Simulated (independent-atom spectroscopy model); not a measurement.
Pr₄PClO₈: electron backscattering and penetration

Material: Pr₄PClO₈, density 5.477 g/cm³ (from a DFT-relaxed cell). Monte Carlo simulation with 6000 electron tracks, free-atom Dirac elastic cross sections and the Joy-Luo stopping power; no straggling, secondaries or channelling.

Input settings:

```yaml
task: "sem"
elements: ["Pr", "P", "Cl", "O"]
counts: [4, 1, 1, 8]
density: 5.477   # g/cm^3
beam_energy: [2, 7, 25]   # keV
tilt: 45   # deg
```

Beam tilt 45° from the normal.

```tsv
beam (keV)	backscatter coefficient	mean exit energy / beam energy	depth holding 99 % of tracks (nm)	median deposition depth (nm)	radius holding 90 % of exits (nm)
2	0.40	0.70	46	12	27
7	0.46	0.75	300	82	170
25	0.48	0.77	2300	640	1300
```

Run: 0.99 s of CPU time on 1 thread of Intel(R) Xeon(R) Processor @ 2.60GHz (shared host), peak memory 0.87 GiB.
